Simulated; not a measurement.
NiGe (MnP type, space group Pnma)

```xyz
8
Lattice="5.4074 0.0000 0.0000 0.0000 3.4734 0.0000 0.0000 0.0000 5.8467" Properties=species:S:1:pos:R:3 pbc="T T T"
Ni     2.7341     0.8684     4.0358
Ni     0.0304     0.8684     4.7343
Ni     2.6733     2.6051     1.8109
Ni     5.3771     2.6051     1.1124
Ge     3.7307     0.8684     0.5083
Ge     1.0270     0.8684     2.4150
Ge     1.6767     2.6051     5.3384
Ge     4.3804     2.6051     3.4317
```

This relaxed cell (volume V₀) is scaled evenly in all directions, its shape held. The atoms relax within the cell's symmetry.

Method: PBE (plane waves to 420 eV, PAW, scalar-relativistic). k mesh 9×13×8 (Γ-centred), Fermi-Dirac smearing 0.05 eV. Stress and pressure are positive under compression. NiGe is run without spin polarisation. NiGe was relaxed with its symmetry unable to fall. Relaxed NiGe has the space group of a phase filed in the COD or a table of measured cells, and wasn't matched to it further.

At one point of the scan the stress tensor (GPa) is:

```
   37.9      0.0      0.0
    0.0     37.2      0.0
    0.0      0.0     33.0
```

Which point is it?
A. V/V₀ = 0.872
B. V/V₀ = 0.840
C. V/V₀ = 0.968
D. V/V₀ = 0.904

B, V/V₀ = 0.840

(A scan under strain: stresses follow from slopes of the energy per volume, elastic moduli from its curvatures.)
